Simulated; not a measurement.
A starting guess for TaAg:

```yaml
crystal:
  lattice:
    - [1.63452, -4.97009, 0.00000]
    - [1.63452, 4.97009, 0.00000]
    - [0.00000, 0.00000, 4.10231]
  atoms:
    - { symbol: Ta, position: [0.63900, 0.36100, 0.25000] }
    - { symbol: Ag, position: [0.91800, 0.08200, 0.25000] }
    - { symbol: Ta, position: [0.36100, 0.63900, 0.75000] }
    - { symbol: Ag, position: [0.08200, 0.91800, 0.75000] }
```

### Question
What pressure and largest force component does DFT-r²SCAN with PAW potentials find here?

### Answer
18.6 GPa and 2.32 eV/Å.

### Question
Cell and atoms are relaxed under the start's symmetry. What changes?

### Answer
The volume grows by 4.8 % and the energy changes by -622 meV/atom; space group Cmcm. Structure at the end of this first relaxation, on an 11×11×8 k-mesh:
```yaml
crystal:
  lattice:
    - [1.34091, -5.74813, 0.00000]
    - [1.34091, 5.74813, 0.00000]
    - [0.00000, 0.00000, 4.53097]
  atoms:
    - { symbol: Ta, position: [0.68238, 0.31762, 0.25000] }
    - { symbol: Ag, position: [0.93664, 0.06336, 0.25000] }
    - { symbol: Ta, position: [0.31762, 0.68238, 0.75000] }
    - { symbol: Ag, position: [0.06336, 0.93664, 0.75000] }
```

The start of the workflow was typed in or built on a structure type; neither database checked (COD, Materials Project) lists it. Its standing as an ambient phase is unchecked. The cell was relaxed with r²SCAN under the symmetry of its start; whether a distortion lowers the energy is not shown. The run is not spin-polarised. Its formation energy is positive at this level, so the cell may be metastable or incomplete. Scalar-relativistic: spin–orbit coupling is off unless named, which matters more the heavier the elements.

Potentials: the earlier of the program's two PAW sets. The files were generated under PBE; for other functionals the program regenerates the frozen cores, and for LDA and PBEsol the local potential too.
